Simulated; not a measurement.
# Strain response of CdCo$_{3}$N

These are results of DFT PBEsol, scalar-relativistic, plane waves, PAW, not measurements. Settings: 420 eV cutoff, 10×10×10 k-mesh, Gaussian smearing of 0.10 eV, collinear spin.

Starting point, cell and atoms relaxed:

```
Cd Co N
1.0
     3.78379    0.00000    0.00000
     0.00000    3.78379    0.00000
     0.00000    0.00000    3.78379
Cd Co N
1 3 1
Direct
  0.00000 0.00000 0.00000
  0.00000 0.50000 0.50000
  0.50000 0.00000 0.50000
  0.50000 0.50000 0.00000
  0.50000 0.50000 0.50000
```

Deformation: uniaxial strain along a, with the lengths of b and c and the atoms relaxed and the angles held, all within the symmetry that the strain leaves. Energies are extrapolated to zero smearing.

```csv
strain (%),ΔE (meV/atom),a (Å),b (Å),c (Å),moment (μB/cell)
-4.5,23.0,3.614,3.835,3.835,2.72
-3.0,9.9,3.670,3.817,3.817,2.92
-1.5,2.4,3.727,3.800,3.800,3.00
+0.0,0.0,3.784,3.784,3.784,3.04
+1.5,2.2,3.841,3.769,3.769,3.06
+3.0,8.5,3.897,3.755,3.755,3.06
+4.5,18.4,3.954,3.741,3.741,3.04
```

(1) What stiffness (1/V) d²E/dε² at zero strain does a cubic fit over all points give?

(2) How does the free axis b answer a small strain?

Answers

(1) A cubic fit gives (1/V) d²E/dε² = 302 GPa at zero strain (Young's modulus along this axis, angles held).

(2) Between the innermost points its strain is -0.27 times the applied one.

Wall times with 5 atoms in the input, where recorded: PBEsol single point, 31 s on one thread of Arm Neoverse V1; PBEsol cell relaxation (6 runs), 2 to 5.1 min each on one thread of Arm Neoverse V2. Launch command: `dft run input.yaml --threads 1 --pin off --max-ram 2560MiB --backend cpu --events-out ev --progress --plain --runs-dir out`. This isn't a like-for-like benchmark. The hosts were shared, and the program was a development build.
